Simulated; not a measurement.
Input:

GaS:
```cif
data_Ga4S4
_chemical_formula_sum 'Ga4 S4'
_space_group_name_H-M_alt 'P63/mmc'
_space_group_IT_number 194
_space_group_name_Hall '-P 6c 2c'
_cell_length_a 3.53652
_cell_length_b 3.53652
_cell_length_c 15.23703
_cell_angle_alpha 90.000
_cell_angle_beta 90.000
_cell_angle_gamma 120.000
loop_
_atom_site_label
_atom_site_type_symbol
_atom_site_symmetry_multiplicity
_atom_site_Wyckoff_symbol
_atom_site_fract_x
_atom_site_fract_y
_atom_site_fract_z
_atom_site_occupancy
Ga1 Ga 4 f 0.33333 0.66667 0.17094 1
S1 S 4 f 0.66667 0.33333 0.10016 1
```

This is the LDA-relaxed structure.

Task: All from DFT-LDA with PAW potentials, unless another level is named. Estimate the electron effective mass.

Result: 0.24, 1.1, 13 mₑ (principal values).

Task: Give the band gap.

Result: 1.37 eV (indirect).

Task: Predict the formation energy from the elements (no fitted shifts).

Result: -0.67 eV/atom.

Space group P6_3/mmc. The LDA relaxation kept the symmetry of its start. A crystal of weakly bound layers computed without a dispersion correction: the cell and the soft elastic constants depend strongly on that. The references are the lowest solids computed at this level, not always the standard phases. Spin–orbit coupling is left out wherever it is not named.

Potentials: the later of the program's two PAW sets.
